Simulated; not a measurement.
## Response of TePt to small distortions

```
Te Pt
1.0
     4.11100    0.00000    0.00000
    -2.05550    3.56023    0.00000
     0.00000    0.00000    5.44600
Te Pt
2 2
Cartesian
  0.0000 2.3735 1.3615
  2.0555 1.1867 4.0845
  0.0000 0.0000 0.0000
  0.0000 0.0000 2.7230
```

Atom numbers follow the list: Te1, Te2, Pt3, Pt4.

The cell comes from COD entry 1523756, which wasn't checked; take it as a given geometry.

No spin–orbit coupling, which matters for the heavy atoms here.

Method: DFT, LDA, all-electron LAPW, scalar-relativistic.

Sampling and basis: a Γ-centred 9×9×6 k mesh, Fermi–Dirac smearing of 0.05 eV, basis error target 1 meV/atom, no spin polarisation.

The unchanged cell is at 8.63 GPa.

In a metal, stresses and small energies carry noise from the k mesh.

x, y and z are the Cartesian axes of the cell as listed; fractional coordinates follow a strain, and an engineering shear is twice the off-diagonal strain component.

With equal xy, yz and zx engineering shear strains of -2 %: energy change +2 meV/atom; stress change (xx, yy, zz, yz, xz, xy) 0.17, 0.13, 0.13, 0.53, 0.55, 0.62 GPa, compression positive; change of the force on Te1 (-0.086, -0.005, -0.007) eV/Å.

With this change (equal xy, yz and zx engineering shear strains of -1 %), what becomes of the energy and stress and forces?

Energy change under 1 meV/atom; stress change (xx, yy, zz, yz, xz, xy) 0.04, 0.04, 0.03, 0.25, 0.26, 0.30 GPa, compression positive; change of the force on Te1 (-0.041, -0.001, -0.001) eV/Å.

With this change (equal xy, yz and zx engineering shear strains of +1 %), what becomes of the energy and stress and forces?

Energy change under 1 meV/atom; stress change (xx, yy, zz, yz, xz, xy) 0.04, 0.04, 0.03, -0.22, -0.22, -0.26 GPa, compression positive; change of the force on Te1 (0.038, -0.001, -0.001) eV/Å.

With this change (equal xy, yz and zx engineering shear strains of +2 %), what becomes of the energy and stress and forces?

Energy change +2 meV/atom; stress change (xx, yy, zz, yz, xz, xy) 0.16, 0.15, 0.11, -0.42, -0.42, -0.49 GPa, compression positive; change of the force on Te1 (0.074, -0.003, -0.006) eV/Å.

Timing: 5 timed runs behind this (inputs of 4 atoms) took 72 s to 6.8 min of wall time each (median 6.4 min), on one thread of Arm Neoverse V2 or Intel Xeon 6975P-C (Granite Rapids). Launch command: `dft run input.yaml --threads 1 --pin off --max-ram 4096MiB --backend cpu --events-out ev --progress --plain --runs-dir out`. The hosts were shared with other jobs. The program was a development build.
